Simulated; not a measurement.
Values for one crystal, relaxed and computed with plane-wave PAW PBEsol; other levels are named.

- Volume per atom: 18.61 Å³
- Band gap: 0.64 eV (direct)
- Hole effective mass: 0.36, 1.8, 9.5 mₑ (principal values)
- Highest zone-centre frequency (without LO–TO term): 262 cm⁻¹
- Mechanical stability: stable (all eigenvalues of C positive)
- Formation energy from the elements (no fitted shifts): -0.33 eV/atom
- Hill bulk and shear moduli: 23.6 and 11.3 GPa

Problem. Which of these materials gives this?
A. YF3, Pnma (Y on 4c, F on 8d, F on 4c)
B. CuCl, Pnma (Cu on 4c, Cl on 4c)
C. LaCuSeO, P4/nmm (La on 2c, Cu on 2b, Se on 2c, O on 2a)
D. BaF2, Pnma (Ba on 4c, F on 4c, F on 4c)

Solution. B, CuCl, Pnma (Cu on 4c, Cl on 4c)

The start of the workflow was typed in or built on a structure type; neither database checked (COD, Materials Project) lists it. It is not the phase usual at ambient conditions (space group No. 216). The cell was relaxed with PBEsol under the symmetry of its start; of distortions, only those at the zone centre were tested, and some modes there are weakly imaginary. The workflow began spin-polarised and lost its moments. The references are the lowest solids computed at this level, not always the standard phases (solids in place of the gases).

Potentials: the later of the program's two PAW sets.
